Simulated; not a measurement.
A: CuI (wurtzite), a = b = 4.1870 Å, c = 6.8978 Å, α = β = 90.00°, γ = 120.00°
B: Rh2O3 (corundum), a = b = 5.109 Å, c = 13.822 Å, α = β = 90.00°, γ = 120.00°
C: Al₄W (space group Cm), a = 5.2429 Å, b = 17.6857 Å, c = 5.2022 Å, α = 90.00°, β = 99.94°, γ = 90.00°
D: Be12W (space group I4/mmm), a = 7.1702 Å, b = 7.1702 Å, c = 4.1838 Å, α = 90.00°, β = 90.00°, γ = 90.00°

Scan: energy against volume (even scaling of the relaxed cell, symmetry kept). All come from one method, each on a k mesh of its own. Al4W is run without spin polarisation. All were relaxed with their symmetry unable to fall. Be12W is run without spin polarisation. CuI is run without spin polarisation. Rh2O3 is run without spin polarisation and with no Hubbard U. Spin-orbit coupling is left out. The relaxation of Be12W began in C2/m and ended in this group. This is one of several known forms of CuI; the measured ambient cells at hand have space group No. 156 or 216. This structure of Al4W comes from the Materials Project and wasn't matched to a measured cell, so whether it has been observed is unchecked. This structure of Be12W comes from the Materials Project and wasn't matched to a measured cell, so whether it has been observed is unchecked.

### Question
Put the candidates in order of bulk modulus at fixed cell shape (fitted), highest first, for PBEsol (plane waves to 420 eV, PAW, scalar-relativistic).

### Answer
B (257 GPa), D (148 GPa), C (124 GPa), A (49.1 GPa)

(Under strain, the slope of the energy per volume gives the stress and its curvature an elastic modulus.)
